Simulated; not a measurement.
Q: SiS$_{2}$ in space group Ibam (No. 72; Si on 4a, S on 8j) is relaxed with DFT-r²SCAN with PAW potentials. What lattice parameters of the conventional cell result?

A: a = 5.801 Å, b = 9.905 Å, c = 5.546 Å.

Q: Give the free coordinates with the occupied sites.

A: In one choice of origin and axes:

```
atom  site  symmetry       x       y       z
----  ----  --------  ------  ------  ------
Si      4a       222  0.0000  0.0000  0.2500
S       8j       ..m  0.1997  0.1147  0.0000
```

Q: Is it a metal or does it have a gap at this level?

A: A gap of 3.30 eV, indirect.

The cell was relaxed with r²SCAN under the symmetry of its start. A crystal of weakly bound chains computed without a dispersion correction: the cell and the soft elastic constants depend strongly on that.

Potentials: the earlier of the program's two PAW sets.
